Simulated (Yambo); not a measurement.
```xyz
3
Lattice="3.9701 0.0000 0.0000 -1.9851 3.4382 0.0000 0.0000 0.0000 16.1000" Properties=species:S:1:pos:R:3 pbc="T T T"
Br     1.9851     1.1461     1.5517
Br     0.0000     2.2921    -1.5517
Cd     0.0000     0.0000     0.0000
```

The layer was cut from Materials Project entry mp-568690 and relaxed with PBEsol in a cell 16.1 Å high, with the Coulomb interaction truncated along z.

Task: Where are the main features of Im α from RPA with local fields on PBEsol bands (Yambo; 12×12×1 mesh, 118 bands, 2 Ry local-field block, 0.2 eV broadening; field along x)?

Result: Peaks at 6.1 eV (3.5), 9.2 eV (1.7), 13.8 eV (0.7), heights in brackets (Å). α is the in-plane polarisability per area of the layer, a length; absorbance is 4πω Im α/c. Structure narrower than a few tenths of an eV can come from the finite k mesh. Convergence of the RPA response with its 12×12×1 mesh was not tested. No excitonic effects at this level. 

Spin-orbit coupling is included.

This is a model layer cut from the bulk structure; whether it is stable on its own was not checked.
